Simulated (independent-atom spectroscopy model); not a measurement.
**X-ray reflectivity of Ta / La / Pd / SiC**

Model calculation of the specular X-ray reflectivity by Parratt recursion with Névot-Croce roughness and Henke factors; no beam divergence or background; θ is the grazing angle of incidence, not 2θ. Photon energy 10000 eV; layers from the top.

| layer | density (g/cm³) | thickness (nm) | roughness of its top (nm) |
| --- | --- | --- | --- |
| Ta | 14.21 | 50.5 | 0.71 |
| La | 6.02 | 14.3 | 0.75 |
| Pd | 11.38 | 28.9 | 0.27 |
| SiC | 3.21 | substrate | 0.24 |

```csv
θ (°),log₁₀ R
0.06,-0.02
0.07,-0.03
0.08,-0.03
0.09,-0.04
0.1,-0.04
0.11,-0.05
0.12,-0.05
0.13,-0.06
0.14,-0.06
0.15,-0.07
0.16,-0.07
0.17,-0.08
0.18,-0.08
0.19,-0.09
0.2,-0.10
0.21,-0.10
0.22,-0.11
0.23,-0.12
0.24,-0.13
0.25,-0.14
0.26,-0.15
0.27,-0.16
0.28,-0.17
0.29,-0.19
0.3,-0.21
0.31,-0.23
0.32,-0.25
0.33,-0.29
0.34,-0.33
0.35,-0.39
0.36,-0.46
0.37,-0.55
0.38,-0.65
0.39,-0.75
0.4,-0.84
0.41,-0.93
0.42,-1.03
0.43,-1.10
0.44,-1.16
0.45,-1.25
```

The reflectivity stays below one half from 0.34° on. Away from its ends the grid shows no minima deeper than 0.02 in log₁₀ R, and log₁₀ R is -1.3 at 0.45°. Above the critical angle this step would barely resolve the fastest fringes.
